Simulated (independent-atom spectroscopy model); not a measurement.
# Angle-resolved photoemission from 2.2 nm Nb₂O₅ on SiO₂

Model calculation of the angle-resolved photoelectron peak ratio of a uniform film on a substrate, with effective attenuation lengths from TPP-2M inelastic mean free paths (nominal band gaps) corrected for elastic scattering by the single-scattering albedo, Dirac-Hartree-Slater cross sections, magic-angle geometry in the dipole approximation. Angles are from the surface normal. Film Nb₂O₅ (4.37 g/cm³) on SiO₂ (2.2 g/cm³), photon energy 1486.7 eV, peaks Nb 3p3/2 (film) and Si 2s (substrate).

Attenuation lengths: 1.94 nm for the film peak in the film, 2.25 nm for the substrate peak in the film and 3.46 nm in the substrate.

The ratio is R = R∞·[1 − exp(−d/(L_f cos θ))]/exp(−d/(L_s cos θ)), with L_f and L_s the first two lengths and R∞ = 2.940 the ratio of the bulk signals, which holds the third.

```
emission angle (°)  film/substrate ratio
                 0                  5.30
                10                  5.43
                20                  5.84
                30                  6.64
                40                  8.15
                45                  9.38
                50                  11.2
                55                  14.0
```
